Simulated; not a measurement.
NbN3:
```xyz
4
Lattice="4.1105 0.0000 0.0000 0.0000 4.1105 0.0000 0.0000 0.0000 4.1105" Properties=species:S:1:pos:R:3 pbc="T T T"
Nb     0.0000     0.0000     0.0000
N      0.0000     2.0552     0.0000
N      2.0552     0.0000     0.0000
N      0.0000     0.0000     2.0552
```
The run is spin-polarised; directions of the spins, atom by atom: ↓ ↑ ↑ ↑.

Relaxed with r²SCAN. Special points in fractions of this cell's reciprocal vectors: Γ (0.000, 0.000, 0.000); X (0.000, 0.500, 0.000); M (0.500, 0.500, 0.000); R (0.500, 0.500, 0.500).

Task: List the band energies nearest the Fermi level at these points for the unnamed program at the r²SCAN level (PAW).

Result: In eV from the Fermi level; about four levels below and three above (degenerate sets whole), none deeper than 8.9 eV; points with the same levels are listed once.

| k | below | above |
|---|---|---|
| Γ ↑ | -1.12 -1.12 -1.12 -0.31 -0.31 -0.31 | 2.67 2.67 2.67 |
| X ↑ | -1.93 -1.93 -1.39 -0.47 -0.47 | 2.73 5.03 5.03 |
| M ↑ | -1.73 -1.73 -0.99 -0.05 | 5.06 5.06 6.19 |
| R ↑ | -4.13 -0.04 -0.04 -0.04 | 6.21 6.21 6.21 |
| Γ ↓ | -0.26 -0.26 -0.26 | 2.13 2.13 2.13 |
| X ↓ | -3.67 -0.67 -0.67 | 0.20 0.20 0.66 |
| M ↓ | -3.38 -2.56 -0.60 -0.60 | 0.65 1.35 1.35 |
| R ↓ | -3.00 -2.43 -2.43 -2.43 | 3.83 3.83 3.83 |

Space group Pm-3m (ReO3 type). This is a hypothetical compound, made by putting the elements on the sites of a known structure type; neither database checked (COD, Materials Project) lists it. Its standing as an ambient phase is unchecked. The r²SCAN relaxation kept the cubic symmetry of its start; whether a distortion lowers the energy is not shown. Magnetic state: ferrimagnetic, chosen from 5 collinear starts compared on coarse meshes (ties went to the first, and starts can fall back to one state), not a proven ground state. Its formation energy is positive at this level, so the cell may be metastable or incomplete. Other orbital occupations within this spin state were not tried. No Hubbard U is applied. The spin order keeps the full cubic symmetry, since the three N atoms stay equivalent. Scalar-relativistic: spin–orbit coupling is off unless named, which matters more the heavier the elements.

Potentials: the earlier of the program's two PAW sets. The files were generated under PBE; for other functionals the program regenerates the frozen cores, and for LDA and PBEsol the local potential too.
